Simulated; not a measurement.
Ce (nearly fcc (Cu type), space group No. 139) under volume change, the unnamed program at the LDA level (PAW), shape and atoms relaxed at each volume.

```csv
V (Å³/atom),E − E(relaxed) (meV/atom),P (GPa)
20.977,40.7,6.80
21.668,?,?
22.360,?,?
23.051,0.0,0.10
23.743,3.0,-1.45
24.434,12.2,-2.80
25.126,26.9,-3.96
```

Task: Complete the blanks.

Result: 
- 21.668, E − E(relaxed) (meV/atom): 17.3
- 21.668, P (GPa): 4.14
- 22.360, E − E(relaxed) (meV/atom): 4.3
- 22.360, P (GPa): 1.94

Task: What does a third-order Birch–Murnaghan fit give for V₀, B₀ and B′?

Result: V₀ = 23.09 Å³/atom, B₀ = 56.6 GPa, B′ = 4.6.

Space group I4/mmm (nearly fcc (Cu type)). The cell lies within 0.08 Å of space group Fm-3m (fcc (Cu type)), so the lower symmetry may be a remainder of the relaxation. The cell keeps a stress of up to 0.2 GPa. The cell was relaxed with LDA under the symmetry of its start. No spin polarisation was allowed. The 4f shell is in the valence. No Hubbard U is applied. Scalar-relativistic: spin–orbit coupling is off unless named, which matters more the heavier the elements.

Potentials: the later of the program's two PAW sets.
